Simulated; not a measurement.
HfAs₄Ge₂:
```yaml
crystal:
  lattice:
    - [3.87047, 0.00000, 0.00000]
    - [-1.93524, 3.35193, 0.00000]
    - [0.00000, 0.00000, 46.00000]
  atoms:
    - { symbol: As, position: [0.33333, 0.66667, 0.39041] }
    - { symbol: Ge, position: [0.66667, 0.33333, 0.41446] }
    - { symbol: As, position: [0.66667, 0.33333, 0.46722] }
    - { symbol: Hf, position: [0.00000, 0.00000, 0.50000] }
    - { symbol: As, position: [0.33333, 0.66667, 0.53278] }
    - { symbol: Ge, position: [0.33333, 0.66667, 0.58554] }
    - { symbol: As, position: [0.66667, 0.33333, 0.60959] }
```
Free-standing layer in the xy plane with vacuum along z and no interaction between images.

Relaxed with PBE.

Question: All from DFT-PBE with PAW potentials, unless another level is named. Give the electronic character.

Answer: metallic.

Question: Give the work function.

Answer: 4.52 eV.

Question: What about the gap with spin–orbit coupling?

Answer: none.

Space group P-3m1 (MA2Z4 (octahedral core, outer Z over the far inner Z)-type). The layer was typed in or built on a layer type; whether it exists free-standing was not checked. The PBE relaxation kept the symmetry of its start; whether a distortion lowers the energy is not shown. The run is not spin-polarised. Scalar-relativistic: spin–orbit coupling is off unless named, which matters more the heavier the elements.

Potentials: the later of the program's two PAW sets.
